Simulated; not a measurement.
ZnS (rock salt, Fm-3m) at seven volumes, the unnamed program at the LDA level (PAW), scaled uniformly. One row is withheld.

```tsv
V (Å³/atom)	P (GPa)
13.932	12.55
14.391	7.65
14.850	?
15.310	-0.01
15.769	-2.99
16.228	-5.51
16.688	-7.65
```

Task: Fit the shown pressures and predict the withheld one.

Result: P = (3/2)B₀(x^(7/2) − x^(5/2))[1 + (3/4)(B′ − 4)(x − 1)] with x = (V₀/V)^(2/3). Least squares on the six rows gives V₀ = 15.308 Å³/atom, B₀ = 108 GPa, B′ = 4.51. At V = 14.850, x = 1.0205 and P = 3.51 GPa. The run itself gave 3.51 GPa.

This is a known high-pressure phase of the composition, computed here at zero pressure and temperature. Symmetry was held in the LDA relaxation; of distortions, only those at the zone centre were tested.

Potentials: the earlier of the program's two PAW sets. The files were generated under PBE; for other functionals the program regenerates the frozen cores, and for LDA and PBEsol the local potential too.
